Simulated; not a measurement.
According to plane-wave PAW r²SCAN, BaFe$_{2}$P$_{2}$ in the tetragonal phase (I4/mmm; Ba on 2a, Fe on 4d, P on 4e) relaxes to a = 3.789 Å, c = 12.352 Å. Against the elements it lies at -0.73 eV/atom, with no fitted shifts.

Electronic character: metallic (no gap).

The first step of the workflow began from a Materials Project structure, measured or hypothetical; the Crystallography Open Database files this formula in space group No. 139, but the cells were not matched. Its standing as an ambient phase is unchecked. The r²SCAN relaxation kept the symmetry of its start; whether a distortion lowers the energy is not shown. No spin polarisation was allowed. The references are the lowest solids computed at this level, not always the standard phases. Scalar-relativistic: spin–orbit coupling is off unless named, which matters more the heavier the elements.

Potentials: the later of the program's two PAW sets.
